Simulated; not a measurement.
Here is the system:

NbCl4:
```cif
data_Cl16Nb4
_chemical_formula_sum 'Nb4 Cl16'
_space_group_name_H-M_alt 'C2/m'
_space_group_IT_number 12
_space_group_name_Hall '-C 2y'
_cell_length_a 11.90515
_cell_length_b 6.81797
_cell_length_c 8.25570
_cell_angle_alpha 90.000
_cell_angle_beta 131.655
_cell_angle_gamma 90.000
loop_
_atom_site_label
_atom_site_type_symbol
_atom_site_symmetry_multiplicity
_atom_site_Wyckoff_symbol
_atom_site_fract_x
_atom_site_fract_y
_atom_site_fract_z
_atom_site_occupancy
Nb1 Nb 4 g 0.00000 0.21939 0.00000 1
Cl1 Cl 4 i 0.18643 0.50000 0.15661 1
Cl2 Cl 4 i 0.21357 0.00000 0.17905 1
Cl3 Cl 8 j 0.02867 0.24469 0.30449 1
```
(The calculation used a cell of 10 atoms; values per cell refer to that cell.)

This is the r²SCAN+D4-relaxed structure.

All from the unnamed program at the r²SCAN+D4 level (PAW), unless another level is named. Predict the Bader charges.

Nb +2.11, Cl -0.59 to -0.50 e.

The first step of the workflow began from a Materials Project structure, measured or hypothetical; the Crystallography Open Database files this formula in space group No. 12, but the cells were not matched. Its standing as an ambient phase is unchecked. The cell was relaxed with r²SCAN+D4 under the symmetry of its start; whether a distortion lowers the energy is not shown. The run is not spin-polarised.

Potentials: the later of the program's two PAW sets.
